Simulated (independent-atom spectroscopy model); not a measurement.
Calculated: angle-resolved photoelectron peak ratio of a uniform film on a substrate, with effective attenuation lengths from TPP-2M inelastic mean free paths (nominal band gaps) corrected for elastic scattering by the single-scattering albedo, Dirac-Hartree-Slater cross sections, magic-angle geometry in the dipole approximation. Angles are from the surface normal. Film Si₃N₄ (2.92 g/cm³) on SiC (3.21 g/cm³), photon energy 9251.7 eV, peaks N 1s (film) and C 1s (substrate).

Attenuation lengths: 14.3 nm for the film peak in the film, 14.4 nm for the substrate peak in the film and 13.2 nm in the substrate.

Question: The model is R = R∞·[1 − exp(−d/(L_f cos θ))]/exp(−d/(L_s cos θ)), with L_f and L_s the lengths of the film and substrate peaks in the film, and R∞ = 2.226 the ratio of the two bulk signals. How thick is the film?

| emission angle (°) | film/substrate ratio |
| --- | --- |
| 0 | 0.0973 |
| 10 | 0.0988 |
| 20 | 0.104 |
| 30 | 0.113 |
| 40 | 0.128 |
| 45 | 0.139 |
| 50 | 0.153 |
| 55 | 0.172 |

Answer: d = 0.61 nm. At normal emission 1 − exp(−d/L_f) = 0.0419 and exp(−d/L_s) = 0.959, which gives R ≈ 0.0973.
